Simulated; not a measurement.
TaN in space group P-6m2 (No. 187; Ta on 1b, N on 1e) at seven volumes, LDA (plane waves, PAW), shape and atoms relaxed at each. One row is withheld.

```tsv
V (Å³/atom)	P (GPa)
9.493	43.85
9.806	26.86
10.119	12.36
10.432	-0.01
10.745	?
11.058	-19.53
11.371	-27.18
```

Problem. Fit the shown pressures and predict the withheld one.

Solution. P = (3/2)B₀(x^(7/2) − x^(5/2))[1 + (3/4)(B′ − 4)(x − 1)] with x = (V₀/V)^(2/3). Least squares on the six rows gives V₀ = 10.432 Å³/atom, B₀ = 380 GPa, B′ = 4.29. At V = 10.745, x = 0.9805 and P = -10.54 GPa. The run itself gave -10.55 GPa.

The workflow started from a Materials Project entry (that database holds measured and hypothetical structures alike); the Crystallography Open Database files this formula in space group No. 187, but the cells were not matched. It is the tungsten carbide type (θ-TaN), not the phase usual at ambient conditions, which is hexagonal ε-TaN of the CoSn type. The cell was relaxed with LDA under the symmetry of its start; of distortions, only those at the zone centre were tested. The run is not spin-polarised. Spin–orbit coupling is left out wherever it is not named.

Potentials: the later of the program's two PAW sets.
